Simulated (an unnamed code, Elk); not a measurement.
Core-level binding energy of Zn in BaZn

```
Ba Zn
1.0
     0.00000    4.07851    4.07851
     4.07851    0.00000    4.07851
     4.07851    4.07851    0.00000
Ba Zn
2 2
Direct
  0.00000 0.00000 0.00000
  0.50000 0.50000 0.50000
  0.25000 0.25000 0.25000
  0.75000 0.75000 0.75000
```

The cell is Materials Project entry mp-902, used as a structure alone.

Level of theory: DFT with LDA, scalar-relativistic, in Elk 11.2.3 (with local patches); a Γ-centred 6×6×6 k mesh, Fermi–Dirac smearing of 0.082 eV, R·Kmax = 7, lmax = 8, sphere radii Ba 3.08, Zn 2.64 bohr, no spin polarisation. all-electron APW+lo with Dirac cores.

Spin–orbit coupling is left out of the bands (the Dirac cores keep it), which matters for the heavy atoms. Elk's basis wasn't converged run by run.

Part or all of an electron is taken from a core state of atom 3 (Zn) and put into the lowest empty bands, so the cell stays neutral. The hole repeats at 5.8 Å and is shared by both spins, which makes its energy higher than that of a spin-polarised hole, most of all for deep s shells.

```csv
hole,ground-state level below the Fermi level (eV),ΔE per electron (eV),level below the new Fermi level (eV),valence charge drawn into the sphere (e)
0.50 in 1s,9501.49,9588.92,9676.82,?
1.00 in 1s,9501.49,9676.08,9849.86,?
```

Task: Give the missing entry: row "0.50 in 1s", column "valence charge drawn into the sphere (e)".

Result: 0.376.

Task: What belongs in the row "1.00 in 1s", column "valence charge drawn into the sphere (e)"?

Result: 0.779.

Task: Which two entries should agree by Slater's transition-state argument, and do they?

Result: The level at half a hole and the energy of the whole hole: 9676.82 against 9676.08 eV, a difference of 0.73 eV. The whole hole costs 174.6 eV more than the depth of the ground-state level.

Task: What does the unnamed code give on PAW files with a hole dataset, in the same cell and mesh (cutoff 420 eV, files made under PBE, valence without spin)?

Result: 1s 9645.15 eV. 

Wall time of the runs with 4 atoms in the input: unnamed code, 8.9 s. They ran on one thread of Arm Neoverse V2. Each time covers all that its run computed. The hosts were shared, so the times are rough. The unnamed code was a development build.
